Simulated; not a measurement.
BaGaSiH:
```xyz
4
Lattice="4.2720 0.0000 0.0000 -2.1360 3.6996 0.0000 0.0000 0.0000 5.2569" Properties=species:S:1:pos:R:3 pbc="T T T"
Ba     0.0000     0.0000     0.0049
Ga     2.1360     1.2332     2.8545
Si     0.0000     2.4664     2.4060
H      2.1360     1.2332     4.5844
```

Relaxed with r²SCAN. Special points in fractions of this cell's reciprocal vectors: Γ (0.000, 0.000, 0.000); M (0.500, 0.000, 0.000); K (0.333, 0.333, 0.000); A (0.000, 0.000, 0.500); L (0.500, 0.000, 0.500); H (0.333, 0.333, 0.500).

Question: List the band energies nearest the valence-band maximum at these points for DFT-r²SCAN with PAW potentials.

Answer: In eV from the valence-band maximum; about four levels below and three above (degenerate sets whole), none deeper than 8.9 eV; points with the same levels are listed once.

| k | below | above |
|---|---|---|
| Γ | -4.38 -0.94 -0.45 -0.45 | 1.03 3.59 3.59 |
| M | -6.69 -3.43 -1.39 -0.52 | 0.77 2.33 3.49 |
| K | -6.85 -3.38 -3.11 -0.82 | 1.39 3.05 4.43 |
| A | -5.52 -0.09 -0.09 -0.03 | 1.27 2.14 2.14 |
| L | -6.05 -3.60 -1.84 -0.83 | 1.92 3.64 4.12 |
| H | -7.15 -3.32 -2.60 -0.49 | 3.72 4.38 4.51 |

Space group P3m1. The workflow started from a Materials Project entry (that database holds measured and hypothetical structures alike); the Crystallography Open Database files this formula in space group No. 156, but the cells were not matched. Its standing as an ambient phase is unchecked. Symmetry was held in the r²SCAN relaxation; whether a distortion lowers the energy is not shown. Spin–orbit coupling is left out wherever it is not named.

Potentials: the later of the program's two PAW sets.
